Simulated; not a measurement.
Phonons of a relaxed structure of Si2W by density-functional perturbation theory (low response-accuracy setting, no LO–TO term) at Γ and zone-boundary points with q components 0 or ½ of the primitive reciprocal vectors. The numbers are results of r2SCAN (plane waves to 500 eV, PAW, scalar-relativistic), not measurements. Γ-centred k-mesh 16×16×16, Fermi–Dirac smearing 0.05 eV. The values are rounded to 5 cm⁻¹; in metals and narrow-gap cells they move by 10 % and more with mesh and smearing.

```
CELL_PARAMETERS angstrom
     -1.60576     1.60576     3.90206
      1.60576    -1.60576     3.90206
      1.60576     1.60576    -3.90206
ATOMIC_POSITIONS crystal
  W  0.00000 0.00000 0.00000
  Si 0.33486 0.33486 0.00000
  Si 0.66514 0.66514 0.00000
```

Space group I4/mmm (No. 139), AFLOW prototype AB2_tI6_139_a_e (C11_b, as in Si2Mo).

```json
[
 {"q": "Γ", "wavenumbers (cm⁻¹; i marks imaginary)": "0 (×3), 265 (×2), 310, 340 (×2), 455"},
 {"q": "N (½, 0, 0)", "wavenumbers (cm⁻¹; i marks imaginary)": "140, 155, 210, 265, 300, 305, 310, 410, 445"},
 {"q": "X (½, ½, 0)", "wavenumbers (cm⁻¹; i marks imaginary)": "160, 170, 210, 280, 285, 325, 390, 405, 415"},
 {"q": "M (½, ½, ½)", "wavenumbers (cm⁻¹; i marks imaginary)": "145 (×2), 200, 255 (×2), 320 (×2), 360, 445"}
]
```

What do these wavenumbers say about the structure?

No instability shows at these points (nothing beyond 15i cm⁻¹, the threshold used here). Other wavevectors were not sampled, so this does not prove stability.

No spin polarisation in the result.
